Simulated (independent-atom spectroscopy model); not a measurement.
Simulated for a thin specimen: atoms × partial cross section (first Born approximation, Dirac-Hartree-Slater continuum), single scattering, no white lines or giant resonances. Listed are K, p, d and f edges from 35 to 3200 eV; where a pair is split by more than 0.35 of the window only the lower edge is given, and overlap of windows is ignored. Conditions: 200 keV beam, collection semi-angle 20 mrad, window 100 eV.

Question: Which composition gives this spectrum?

```tsv
edge (eV)	relative intensity
75	100.0
346	45.1
933	5.7
```

In this model the signal per atom, relative to the largest, is 1.00 for the peak at 75, 0.451 for the peak at 346.

A. CaCu₅
B. Ca₂Cu
C. CaCu
D. Ca₃Cu

Answer: C. Assignments: 75 Cu M2,3, 346 Ca L2,3, 933 Cu L2,3. Intensity over signal per atom gives Cu 100.0/1.00 ≈ 100, Ca 45.1/0.451 ≈ 100, in the ratio 1 : 1.
